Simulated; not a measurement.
P in space group P6_3/mmc (No. 194; P on 2c) at seven volumes, PBE (plane waves, PAW), shape and atoms relaxed at each. One row is withheld.

```
V (Å³/atom)  P (GPa)
-----------  -------
13.775         10.45
14.229          6.29
14.683          2.94
15.138         -0.09
15.592         -2.46
16.046             ?
16.500         -6.28
```

**Question.** Fit the shown pressures and predict the withheld one.

**Answer.** P = (3/2)B₀(x^(7/2) − x^(5/2))[1 + (3/4)(B′ − 4)(x − 1)] with x = (V₀/V)^(2/3). Least squares on the six rows gives V₀ = 15.132 Å³/atom, B₀ = 88.9 GPa, B′ = 4.73. At V = 16.046, x = 0.9617 and P = -4.54 GPa. The run itself gave -4.46 GPa.

The cell is a constructed one: a structure type filled with these elements; neither database checked (COD, Materials Project) lists it. It is not the phase usual at ambient conditions (space group No. 64). The cell was relaxed with PBE under the symmetry of its start; whether a distortion lowers the energy is not shown.

Potentials: the later of the program's two PAW sets.
